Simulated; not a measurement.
ZnO:
```cif
data_OZn
_chemical_formula_sum 'Zn1 O1'
_space_group_name_H-M_alt 'P 1'
_space_group_IT_number 1
_cell_length_a 3.01575
_cell_length_b 3.01575
_cell_length_c 3.01575
_cell_angle_alpha 60.000
_cell_angle_beta 60.000
_cell_angle_gamma 60.000
loop_
_space_group_symop_operation_xyz
  'x, y, z'
loop_
_atom_site_label
_atom_site_type_symbol
_atom_site_fract_x
_atom_site_fract_y
_atom_site_fract_z
_atom_site_occupancy
Zn1 Zn 0.50000 0.50000 0.50000 1
O1 O 0.00000 0.00000 0.00000 1
```

Relaxed with PBEsol.

Problem. Decompose the optical modes at the zone centre into irreducible representations, and say which are infrared and Raman allowed.

Solution. Point group m-3m: Γ_opt = T1u. Infrared: T1u. Raman: none.

Problem. Assign frequencies (DFPT, PBEsol in a plane-wave PAW code; without the LO–TO term).

Solution. T1u 232 cm⁻¹.

Space group Fm-3m (rock salt). This is a known high-pressure phase of the composition, computed here at zero pressure and temperature. Symmetry was held in the PBEsol relaxation; phonons on a q-mesh show no instability.

Potentials: the later of the program's two PAW sets.
